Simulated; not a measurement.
AlRu:
Space group Pm-3m (No. 221); a = b = c = 2.9538 Å, α = β = γ = 90.00°

```json
[
 {"atom": "Al", "site": "1a", "symmetry": "m-3m", "x": "0.0000", "y": "0.0000", "z": "0.0000"},
 {"atom": "Ru", "site": "1b", "symmetry": "m-3m", "x": "0.5000", "y": "0.5000", "z": "0.5000"}
]
```

Relaxed with LDA.

Task: Decompose the optical modes at the zone centre into irreducible representations, and say which are infrared and Raman allowed.

Result: Point group m-3m: Γ_opt = T1u. Infrared: T1u. Raman: none.

Task: Assign frequencies (DFPT, DFT-LDA with PAW potentials).

Result: T1u 325 cm⁻¹.

Symmetry was held in the LDA relaxation; of distortions, only those at the zone centre were tested. No spin polarisation was allowed. As this level gives no gap, phonon frequencies hold no LO–TO term and depend on the k-mesh and smearing (Fermi–Dirac, 0.1 eV here).

Potentials: the later of the program's two PAW sets.
